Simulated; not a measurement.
Monolayer Y2NTe2 (M2XT2 MXene (fcc sites)-type, P-3m1 in the vacuum cell, 5 atoms) under equal strain ε along x and y, atoms relaxed, the unnamed program at the r²SCAN+D4 level (PAW). Strained cells keep size and symmetry, so buckling is not allowed; words on stability below refer to the unstrained layer.

```csv
ε (%),tension xx (N/m)
-4,-5.78
-2,-2.42
0,0.00
2,?
4,4.41
```

**Question.** Fit the shown tensions and predict the withheld one.

**Answer.** A parabola gives σ = 0.13 + 126.3ε + (-496)ε² N/m, whose slope estimates C11 + C12. At ε = 0.02 that is 2.46 N/m. The run itself gave 2.25 N/m.

The layer was typed in or built on a layer type; whether it exists free-standing was not checked. The r²SCAN+D4 relaxation kept the symmetry of its start; whether a distortion lowers the energy is not shown. The workflow began spin-polarised and lost its moments. Scalar-relativistic: spin–orbit coupling is off unless named, which matters more the heavier the elements.

Potentials: the later of the program's two PAW sets.
